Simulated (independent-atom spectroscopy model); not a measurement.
Calculated thin-foil intensities (RBEB ionisation, xraylib yields and rates) for an ideal detector. Only a fixed set of main lines is modelled (Kα, Kβ; from Sc Lℓ, Lη, Lα, Lβ1-4,6,15, Lγ1-3; from Gd Mα and Mβ, which are rough), and Siegbahn partners within 80 eV are merged at their weighted mean. Lines under 0.5 % are left out. Conditions: 60 keV beam, spectrum up to 40 keV.

Question: Every element of the compound shows at least one peak. Which elements are present, and in what ratio?

```
energy (keV)  relative intensity
       1.582                 4.0
       1.649                 1.5
       1.806               100.0
       1.872                42.8
       1.902                0.59
       1.943                 5.9
       2.196                0.75
       2.377                 2.3
       2.519                0.66
       2.696                60.5
       2.834                21.9
       2.906                 5.0
       3.001                 4.0
       3.144                 1.5
       3.364                0.87
      14.142                36.5
      15.832                 5.8
      16.085                0.74
      20.074                 4.0
      20.216                 7.7
      22.715                 2.0
```

In this model the signal per atom, relative to the largest, is 1.00 for the peak at 1.806, 0.967 for the peak at 2.696.

Answer: Sr₈Rh₅. Assignments: 1.582 Sr Lℓ, 1.649 Sr Lη, 1.806 Sr Lα1,2, 1.872 Sr Lβ1, 1.902 Sr Lβ6, 1.943 Sr Lβ3,4, 2.196 Sr Lγ2,3, 2.377 Rh Lℓ, 2.519 Rh Lη, 2.696 Rh Lα1,2, 2.834 Rh Lβ1, 2.906 Rh Lβ3,4, 3.001 Rh Lβ2,15, 3.144 Rh Lγ1, 3.364 Rh Lγ2,3, 14.142 Sr Kα1,2, 15.832 Sr Kβ1,3, 16.085 Sr Kβ2, 20.074 Rh Kα2, 20.216 Rh Kα1, 22.715 Rh Kβ1,3. Intensity over signal per atom gives Sr 100.0/1.00 ≈ 100, Rh 60.5/0.967 ≈ 62, in the ratio 8 : 5.
